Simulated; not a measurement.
VN:
Space group Fm-3m (No. 225); a = 4.073 Å, b = 4.073 Å, c = 4.073 Å, α = 90.00°, β = 90.00°, γ = 90.00°

```
atom  site  symmetry       x       y       z
----  ----  --------  ------  ------  ------
V       4b      m-3m  0.5000  0.5000  0.5000
N       4a      m-3m  0.0000  0.0000  0.0000
```
(The calculation used a cell of 2 atoms; values per cell refer to that cell.)

Relaxed with PBEsol.

Question: Which orbitals make up the states near the Fermi level in PBEsol in a plane-wave PAW code?

Answer: Within 0.5 eV of the Fermi level: V 3d 89 %, N 2p 9 %. Projections are on Löwdin-orthogonalised atomic valence shells; empty p or d shells of many metals are not among them.

Question: Tabulate the density of states.

Answer: States/eV per cell of 2 atoms, in 0.25 eV bins, energy from the Fermi level.

| E (eV) | total | V 3d | N 2p | N 2s |
|---|---|---|---|---|
| -7.85 | 1.01 | 0.26 | 0.64 | 0.02 |
| -7.60 | 1.15 | 0.28 | 0.75 | 0.02 |
| -7.35 | 1.26 | 0.27 | 0.85 | 0.02 |
| -7.10 | 0.92 | 0.18 | 0.65 | 0.01 |
| -6.85 | 0.89 | 0.14 | 0.67 | 0.01 |
| -6.60 | 0.59 | 0.14 | 0.40 | 0.01 |
| -6.35 | 2.72 | 0.88 | 1.72 | 0.02 |
| -6.10 | 2.49 | 0.92 | 1.49 | 0.01 |
| -5.85 | 2.86 | 1.03 | 1.76 | 0.01 |
| -5.60 | 1.87 | 0.67 | 1.14 | 0.01 |
| -5.35 | 1.45 | 0.52 | 0.89 | 0.01 |
| -5.10 | 1.19 | 0.42 | 0.73 | 0.01 |
| -4.85 | 0.99 | 0.34 | 0.62 | 0.01 |
| -4.60 | 0.83 | 0.28 | 0.53 | 0.00 |
| -4.35 | 0.69 | 0.22 | 0.46 | 0.00 |
| -4.10 | 0.56 | 0.15 | 0.39 | 0.00 |
| -3.85 | 0.33 | 0.09 | 0.23 | 0.00 |
| -3.60 | 0.18 | 0.06 | 0.12 | 0.00 |
| -3.35 | 0.16 | 0.07 | 0.09 | 0.00 |
| -3.10 | 0.17 | 0.08 | 0.08 | 0.00 |
| -2.85 | 0.19 | 0.11 | 0.08 | 0.00 |
| -2.60 | 0.22 | 0.14 | 0.07 | 0.00 |
| -2.35 | 0.27 | 0.19 | 0.07 | 0.00 |
| -2.10 | 0.35 | 0.26 | 0.08 | 0.00 |
| -1.85 | 0.44 | 0.34 | 0.09 | 0.00 |
| -1.60 | 0.59 | 0.48 | 0.10 | 0.00 |
| -1.35 | 0.68 | 0.56 | 0.10 | 0.00 |
| -1.10 | 0.77 | 0.64 | 0.11 | 0.01 |
| -0.85 | 0.88 | 0.74 | 0.12 | 0.01 |
| -0.60 | 1.01 | 0.86 | 0.12 | 0.01 |
| -0.35 | 1.21 | 1.05 | 0.13 | 0.01 |
| -0.10 | 1.52 | 1.34 | 0.16 | 0.01 |
| 0.15 | 1.67 | 1.49 | 0.14 | 0.02 |
| 0.40 | 2.28 | 2.05 | 0.19 | 0.02 |
| 0.65 | 3.26 | 3.00 | 0.21 | 0.03 |
| 0.90 | 2.36 | 2.11 | 0.21 | 0.02 |
| 1.15 | 1.99 | 1.59 | 0.36 | 0.01 |
| 1.40 | 5.58 | 4.74 | 0.75 | 0.01 |
| 1.65 | 0.67 | 0.50 | 0.14 | 0.01 |
| 1.90 | 0.71 | 0.51 | 0.16 | 0.02 |
| 2.15 | 0.84 | 0.59 | 0.18 | 0.05 |
| 2.40 | 1.03 | 0.72 | 0.19 | 0.09 |
| 2.65 | 1.05 | 0.71 | 0.20 | 0.10 |
| 2.90 | 1.16 | 0.78 | 0.20 | 0.13 |
| 3.15 | 1.41 | 0.93 | 0.27 | 0.14 |
| 3.40 | 1.33 | 0.86 | 0.29 | 0.14 |
| 3.65 | 1.21 | 0.76 | 0.30 | 0.10 |
| 3.90 | 1.09 | 0.67 | 0.31 | 0.07 |
| 4.15 | 1.01 | 0.61 | 0.31 | 0.05 |
| 4.40 | 0.94 | 0.56 | 0.32 | 0.03 |
| 4.65 | 0.89 | 0.52 | 0.32 | 0.02 |

The PBEsol relaxation kept the symmetry of its start. The workflow began spin-polarised and lost its moments.

Potentials: the earlier of the program's two PAW sets. The files were generated under PBE; for other functionals the program regenerates the frozen cores, and for LDA and PBEsol the local potential too.
